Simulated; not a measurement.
Rb2ScAgCl6 (space group Fm-3m)

```
Rb2ScAgCl6
1.0
    0.00000     5.11887     5.11887
    5.11887     0.00000     5.11887
    5.11887     5.11887     0.00000
Rb Sc Ag Cl
2 1 1 6
Direct
  0.75000   0.75000   0.75000
  0.25000   0.25000   0.25000
  0.00000   0.00000   0.00000
  0.50000   0.50000   0.50000
  0.75909   0.24091   0.24091
  0.24091   0.75909   0.75909
  0.24091   0.75909   0.24091
  0.75909   0.24091   0.75909
  0.24091   0.24091   0.75909
  0.75909   0.75909   0.24091
```

The slice is a {100} plane (indices of the conventional cell) through the point (0.000, 0.000, 0.000) (fractional), spanned by u = [100] and v = [0 1 -1] in vectors of this cell: u (7.24 Å) and v (7.24 Å, at 90° to u). It covers one period; positions are fractions (u, v).

The numbers are results of PBEsol (plane waves to 420 eV, PAW, scalar-relativistic), not measurements. k mesh 6×6×6. Near the nuclei the fields are pseudised (PAW); where an atom keeps semicore shells as valence, they peak there. Rb2ScAgCl6 is run without spin polarisation. Rb2ScAgCl6 was relaxed with its symmetry unable to fall. This structure of Rb2ScAgCl6 comes from the Materials Project and wasn't matched to a measured cell, so whether it has been observed is unchecked.

**Question.** Predict the map of the electron localisation function (ELF) on the slice.

**Answer.** 
```
v \ u  0.00  0.11  0.21  0.32  0.43  0.54  0.64  0.75  0.86  0.96
-----  ----  ----  ----  ----  ----  ----  ----  ----  ----  ----
0.93   0.73  0.26  0.62  0.55  0.09  0.02  0.43  0.66  0.14  0.76
0.86   0.10  0.46  0.85  0.87  0.38  0.07  0.82  0.86  0.79  0.09
0.79   0.07  0.82     x  0.86  0.47  0.10  0.87     x  0.85  0.20
0.71   0.06  0.82     x  0.85  0.21  0.08  0.83     x  0.87  0.19
0.64   0.03  0.71  0.87  0.70  0.14  0.21  0.33  0.86  0.82  0.09
0.57   0.01  0.24  0.47  0.11  0.49  0.58  0.14  0.38  0.38  0.02
0.50   0.00  0.01  0.03  0.12  0.61     x  0.24  0.04  0.02  0.01
0.43   0.01  0.24  0.47  0.11  0.49  0.58  0.14  0.38  0.38  0.02
0.36   0.03  0.71  0.87  0.70  0.14  0.21  0.33  0.86  0.82  0.09
0.29   0.06  0.82     x  0.85  0.21  0.08  0.83     x  0.87  0.19
0.21   0.07  0.82     x  0.86  0.47  0.10  0.87     x  0.85  0.20
0.14   0.10  0.46  0.85  0.87  0.38  0.07  0.82  0.86  0.79  0.09
0.07   0.73  0.26  0.62  0.55  0.09  0.02  0.43  0.66  0.14  0.76
0.00      x  0.61  0.07  0.04  0.01  0.01  0.03  0.07  0.10     x
```

Values: electron localisation function (ELF). Points within 0.5 Å of a nucleus are blanked (x), as the pseudised field means little there.
